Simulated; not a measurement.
Unnamed-code input:

Unnamed-code input:
```yaml
crystal:
  lattice:
    - [0.0, 2.9580058604, 2.9580058604]
    - [2.9580058604, 0.0, 2.9580058604]
    - [2.9580058604, 2.9580058604, 0.0]
  atoms:
    - { symbol: Sr, position: [0.0, 0.0, 0.0] }
kpoints:
  mp_grid: { grid: [12, 12, 12] }
basis: { xc_grid: 2 }
hamiltonian:
  xc: pbe
  dispersion: d3bj
  pseudopotentials: { paw: { folder: ./paw }, kind: paw }
scf:
  occupations: { method: gaussian, width: 0.1 }
relax:
  f_tol: 0.01
  max_steps: 60
  cell: { stress_tol: 0.004 }
output: { eigenvalues: true }
```

Output (shortened):

```
Relaxation: its limit of steps is 60 (relax.max_steps)
Pseudopotentials: kind: paw
Pseudopotential: Sr, paw, valence charge 10
Functional definition: PBE
Crystal: 1 atoms, lattice volume = 51.764 Å³
Basis set: ecut = 420 eV, 965 PW (Γ), exchange–correlation on 60×60×60 points (8 copies of the dense FFT grid, shifted against one another)
Bands: 9, of which v1, the nominal top of the filled ones, is band 5 counted from 1 (4 counted from 0)
Symmetry: 48 space group operations
Space group: Fm-3m (ITA 225), of the structure as read, at distance tolerance 3.7e-5 Å
k-points: 72 of 1728
Initial density: superposition of atomic densities (chi_scale 0.1, normalization cell)
Initial wavefunctions: pseudopotential atomic-orbital guess
Eigensolver: davidson
Functional: x = pbe(κ = 0.804, μ = 0.2195149727645171), c = pbe(β = 0.06672455060314922)
SCF iter   1: F=—  HF=-3544.439487 eV  |F-HF|=—  |Δ(HF+E_count)|=         —  Δρ=5.48e-3  dr2=1.90e-2  ethr=3.10e-3  ⟨swp⟩=7.5  Hψ=6004  notcnv=0
all-band conjugate gradients solve this SCF's bands
preconditioner: auto → none
SCF iter   2: F=—  HF=-3544.443394 eV  |F-HF|=—  |Δ(HF+E_count)|=   3.91e-3  Δρ=3.71e-3  dr2=1.04e-2  ethr=1.90e-4  ⟨swp⟩=1.1  Hψ=1233  notcnv=0
SCF iter   3: F=—  HF=-3544.445206 eV  |F-HF|=—  |Δ(HF+E_count)|=   1.81e-3  Δρ=6.42e-4  dr2=4.86e-4  ethr=1.04e-4  ⟨swp⟩=1.0  Hψ=648  notcnv=0
SCF iter   4: F=—  HF=-3544.445198 eV  |F-HF|=—  |Δ(HF+E_count)|=   7.26e-6  Δρ=1.76e-4  dr2=1.74e-5  ethr=4.86e-6  ⟨swp⟩=2.5  Hψ=943  notcnv=0
SCF iter   5: F=—  HF=-3544.445187 eV  |F-HF|=—  |Δ(HF+E_count)|=   1.11e-5  Δρ=2.17e-5  dr2=1.90e-7  ethr=1.74e-7  ⟨swp⟩=2.0  Hψ=991  notcnv=0
SCF iter   6: F=-3544.445187 eV  HF=-3544.445187 eV  |F-HF|=2.46e-10  |Δ(HF+E_count)|=   2.01e-8  Δρ=3.59e-6  dr2=3.50e-9  ethr=1.00e-9  ⟨swp⟩=7.4  Hψ=3919  notcnv=0
SCF 1 converged in 6 iterations: F = -3544.445187 eV  dr2 = 3.50e-9
relax step   1: F+E_penalty+E_count = -3544.44518730 eV  Δ(F+E_penalty+E_count) = +0.000e0 eV  max|allowed force component| = 0.000e0 eV/Å  Δτ_max = 0.0000 Å  P = +0.084 GPa  Ω = 51.764 Å³  (6 SCF iters, dr2 threshold 1.00e-7 eV, accepted)
density extrapolation: transplant  |δρ|_rms = 5.581e-3 e/Å³  SAD shift = 8.070e-4 e/Å³
Crystal: 1 atoms, lattice volume = 51.882 Å³
Initial density: handed on by an earlier stage of this run
Initial wavefunctions: those handed on with the density
iter 1 solved again at ethr=5.54e-9 eV; its pass at ethr=3.10e-3 eV (dr2=5.54e-7 eV) is discarded
SCF iter   1: F=—  HF=-3544.445237 eV  |F-HF|=—  |Δ(HF+E_count)|=         —  Δρ=2.89e-5  dr2=4.86e-7  ethr=5.54e-9  ⟨swp⟩=3.1  Hψ=6410  notcnv=0
preconditioner: auto → none
SCF iter   2: F=—  HF=-3544.445237 eV  |F-HF|=—  |Δ(HF+E_count)|=   1.44e-7  Δρ=1.37e-5  dr2=1.20e-7  ethr=4.86e-9  ⟨swp⟩=1.0  Hψ=648  notcnv=0
SCF iter   3: F=-3544.445237 eV  HF=-3544.445237 eV  |F-HF|=4.45e-10  |Δ(HF+E_count)|=   1.98e-8  Δρ=1.26e-6  dr2=8.55e-10  ethr=1.74e-10  ⟨swp⟩=4.0  Hψ=2539  notcnv=0
SCF 2 converged in 3 iterations: F = -3544.445237 eV  dr2 = 8.55e-10
relax step   2: F+E_penalty+E_count = -3544.44523679 eV  Δ(F+E_penalty+E_count) = -4.949e-5 eV  max|allowed force component| = 0.000e0 eV/Å  Δτ_max = 0.0000 Å  P = +0.055 GPa  Ω = 51.882 Å³  energy of the carried Pulay correction = -1.266e-6 eV  (3 SCF iters, dr2 threshold 1.74e-8 eV, accepted)
density extrapolation: transplant  |δρ|_rms = 5.571e-3 e/Å³  SAD shift = 1.520e-3 e/Å³
Crystal: 1 atoms, lattice volume = 52.105 Å³
iter 1 solved again at ethr=2.01e-8 eV; its pass at ethr=3.10e-3 eV (dr2=2.01e-6 eV) is discarded
SCF iter   1: F=—  HF=-3544.445272 eV  |F-HF|=—  |Δ(HF+E_count)|=         —  Δρ=5.38e-5  dr2=1.72e-6  ethr=2.01e-8  ⟨swp⟩=3.1  Hψ=6400  notcnv=0
preconditioner: auto → none
SCF iter   2: F=—  HF=-3544.445273 eV  |F-HF|=—  |Δ(HF+E_count)|=   2.42e-7  Δρ=2.57e-5  dr2=4.33e-7  ethr=1.72e-8  ⟨swp⟩=1.0  Hψ=648  notcnv=0
SCF iter   3: F=-3544.445273 eV  HF=-3544.445273 eV  |F-HF|=1.24e-9  |Δ(HF+E_count)|=   7.78e-8  Δρ=2.02e-6  dr2=2.25e-9  ethr=7.43e-11  ⟨swp⟩=5.2  Hψ=3460  notcnv=0
SCF 3 converged in 3 iterations: F = -3544.445273 eV  dr2 = 2.25e-9
relax step   3: F+E_penalty+E_count = -3544.44527260 eV  Δ(F+E_penalty+E_count) = -3.582e-5 eV  max|allowed force component| = 0.000e0 eV/Å  Δτ_max = 0.0000 Å  P = +0.001 GPa  Ω = 52.105 Å³  energy of the carried Pulay correction = -3.654e-6 eV  (3 SCF iters, dr2 threshold 7.43e-9 eV, accepted)
Crystal: 1 atoms, lattice volume = 52.105 Å³
Initial wavefunctions: pseudopotential atomic-orbital guess (no wavefunctions were taken with the density)
iter 1 solved again at ethr=8.55e-8 eV; its pass at ethr=3.10e-3 eV (dr2=8.55e-6 eV) is discarded
SCF iter   1: F=—  HF=-3544.445278 eV  |F-HF|=—  |Δ(HF+E_count)|=         —  Δρ=6.14e-6  dr2=2.34e-9  ethr=8.55e-8  ⟨swp⟩=4.3  Hψ=8560  notcnv=0
preconditioner: auto → none
SCF iter   2: F=—  HF=-3544.445276 eV  |F-HF|=—  |Δ(HF+E_count)|=   1.28e-6  Δρ=3.16e-6  dr2=4.45e-10  ethr=2.34e-11  ⟨swp⟩=3.2  Hψ=1286  notcnv=0
SCF iter   3: F=—  HF=-3544.445276 eV  |F-HF|=—  |Δ(HF+E_count)|=   3.78e-8  Δρ=3.41e-7  dr2=5.98e-12  ethr=4.45e-12  ⟨swp⟩=3.0  Hψ=979  notcnv=0
SCF iter   4: F=—  HF=-3544.445276 eV  |F-HF|=—  |Δ(HF+E_count)|=  5.09e-10  Δρ=7.70e-8  dr2=5.23e-13  ethr=5.98e-14 (applied; sched 1.00e-12)  ⟨swp⟩=2.9  Hψ=1015  notcnv=0
SCF iter   5: F=-3544.445276 eV  HF=-3544.445276 eV  |F-HF|=1.36e-12  |Δ(HF+E_count)|=  2.18e-11  Δρ=1.41e-8  dr2=3.47e-14  ethr=1.00e-12  ⟨swp⟩=6.7  Hψ=3423  notcnv=0
SCF 4 converged in 5 iterations: F = -3544.445276 eV  dr2 = 3.47e-14
relax step   4: F+E_penalty+E_count = -3544.44527630 eV  Δ(F+E_penalty+E_count) = -3.696e-6 eV  max|allowed force component| = 0.000e0 eV/Å  Δτ_max = 0.0000 Å  P = +0.001 GPa  Ω = 52.105 Å³  stress off target by 5.53e-4 GPa  SCF on the basis re-selected at this cell (its energy is not comparable with the rows above)  (5 SCF iters)
basis re-selected at this cell: Δ(F+E_penalty+E_count) = -3.696e-6 eV, ΔP = +0.000 GPa vs the last step
SCF converged after 5 iterations
Stability not checked (too_few_readings)
Free energy (F): -3544.445276 eV
Harris-Foulkes:  -3544.445276 eV  (|F-HF|=1.36e-12)
Internal energy: -3544.439142 eV  (E = F + TS)
E sigma→0 (E₀):  -3544.442209 eV
Entropy (-TS):   -0.006134 eV (-6.134 meV/atom)
Fermi energy:    5.484192 eV
--- Per-component energies (eV) ---
  E_band       = -131.433946
  E_kinetic    = 229.601578
  E_local      = -774.934323  (includes V_loc(G=0)·N_el)
  E_nonlocal   = 233.965074
  E_hartree    = 187.748413
  E_xc         = -173.528500
  E_vxc        = -153.230793  (∫ρ·V_xc dr)
  E_paw        = -2690.324344  (= ΣΔE_a)
  E_vpaw       = -42.332296  (= ΣTr[D̂ρ^β])
  E_aug_tail   = -0.000015  (compensation charges beyond the density's cutoff)
  E_ewald      = -556.760963
  E_disp       = -0.206062  (pairwise vdW)
  E_smearing   = -0.006134  (= −TS)
  E_closure    = 0.000000  (closes the sum)
  Σ components = -3544.445276   (vs F -3544.445276, Δ=0.00e0)
  [band-id]    e_kinetic+e_local+e_nonlocal+2·e_hartree+e_vxc+e_vpaw+e_augmentation_tail = -131.433949   (vs E_band -131.433946, Δ=-3.02e-6)
--- Forces (eV/Å), atoms counted from 1 ---
  atom   1  Sr     0.00000000     0.00000000     0.00000000
  max |Σ_I F_I| component: 0.0 eV/Å
--- Stress (GPa, compression-positive) ---
        0.000553       0.000000       0.000000
        0.000000       0.000553       0.000000
        0.000000       0.000000       0.000553
  P = ⅓ Tr σ = 0.0006 GPa (0.006 kbar)
  The stress holds the Pulay correction. Without it, at fixed plane waves, as pw.x and ABINIT print it: P = -0.0011 GPa
  The stress includes an estimate of the error left by incomplete SCF convergence (largest component 0.0000 GPa).
--- Band table (eV; the first three rows and the last of 72) ---
  k-point 0: bands = ["-31.0073", "-12.8855", "-12.8855", "-12.8855", "1.7507", "7.8872", "7.8872", "7.8872", "9.4430"]
  k-point 1: bands = ["-31.0061", "-12.9019", "-12.8876", "-12.8876", "1.8686", "7.7012", "7.9430", "7.9430", "9.3651"]
  k-point 2: bands = ["-31.0028", "-12.9465", "-12.8936", "-12.8936", "2.2099", "7.2661", "8.0511", "8.0511", "9.2536"]
  k-point 71: bands = ["-30.9833", "-13.0409", "-13.0409", "-12.9742", "5.5100", "6.1400", "6.1400", "7.8529", "10.8832"]
  band table: 9 of 9 bands, residual norms ≤ 1.0e-3 eV
--- Relaxed structure (3 steps of the walk, 3 accepted, 1 SCFs on fresh bases) ---
  F+E_penalty+E_count = -3544.44527630 eV   max|allowed force component| = 0.000e0 eV/Å   (the final SCF, on the basis selected at the relaxed cell)
to start a new deck from the relaxed geometry:
  cell:  # Å, volume = 52.1048 Å³
    - [0.0, 2.9644853367674338, 2.9644853367674338]
    - [2.9644853367674338, 0.0, 2.9644853367674338]
    - [2.9644853367674338, 2.9644853367674338, 0.0]
  atoms:
    - { symbol: Sr, position: [0.0, 0.0, 0.0] }
```

Cost: about 8 core-seconds (a rough figure) on shared cores.

The PBE+D3(BJ) relaxation kept the symmetry of its start. The pairwise dispersion correction was not fitted to metals. Spin–orbit coupling is left out wherever it is not named.

Potentials: the earlier of the program's two PAW sets.

The unnamed code is a plane-wave DFT program.
